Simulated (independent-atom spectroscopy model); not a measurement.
## Photoelectron survey of Ti

Material: Ti, density 4.5 g/cm³ (from a cell in the Crystallography Open Database). Simulated survey. Each area is atoms × Dirac-Hartree-Slater cross section × dipole angular factor (unpolarised light) × TPP-2M mean free path, with flat transmission and tabulated elemental binding energies, so there are no chemical shifts. The TPP-2M gap parameter is set to 0, which shortens the paths if the solid is an insulator. At this photon energy non-dipole terms are ignored and TPP-2M is extrapolated. Listed are full shells bound by more than 14 eV, with kinetic energy above 150 eV and area above 1 % of the strongest (a doublet is listed only if both partners pass the cuts on binding and kinetic energy, and then whole if its stronger partner passes 1 %); Auger lines and the 2s levels of N, O and F are left out, and shallow levels are bands in real solids.

Conditions: photon energy 2984.3 eV, 54.7° between source and analyser.

```
binding energy (eV)  assignment  relative intensity
               32.6       Ti 3p                16.1
               58.7       Ti 3s                16.0
              453.8    Ti 2p3/2                82.2
              460.2    Ti 2p1/2                42.8
              560.9       Ti 2s               100.0
```
